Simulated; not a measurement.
Here is the system:

Cs2YAgF6:
```xyz
10
Lattice="0.0000 4.6110 4.6110 4.6110 0.0000 4.6110 4.6110 4.6110 0.0000" Properties=species:S:1:pos:R:3 pbc="T T T"
Cs     6.9165     6.9165     6.9165
Cs     2.3055     2.3055     2.3055
Y      4.6110     4.6110     4.6110
Ag     0.0000     0.0000     0.0000
F      2.4445     4.6110     4.6110
F      6.7776     4.6110     4.6110
F      4.6110     2.4445     4.6110
F      4.6110     6.7776     4.6110
F      4.6110     4.6110     2.4445
F      4.6110     4.6110     6.7776
```

This is the r²SCAN-relaxed structure.

All from r²SCAN (plane waves, PAW), unless another level is named. Give the Bader charges.

Cs +0.92, Y +2.35, Ag +0.79, F -0.83 e.

Space group Fm-3m. The workflow started from a Materials Project entry (that database holds measured and hypothetical structures alike); the Crystallography Open Database copy checked does not list it. Whether it is the stable phase at ambient conditions was not checked. Symmetry was held in the r²SCAN relaxation; whether a distortion lowers the energy is not shown. No spin polarisation was allowed. Spin–orbit coupling is left out wherever it is not named.

Potentials: the later of the program's two PAW sets.
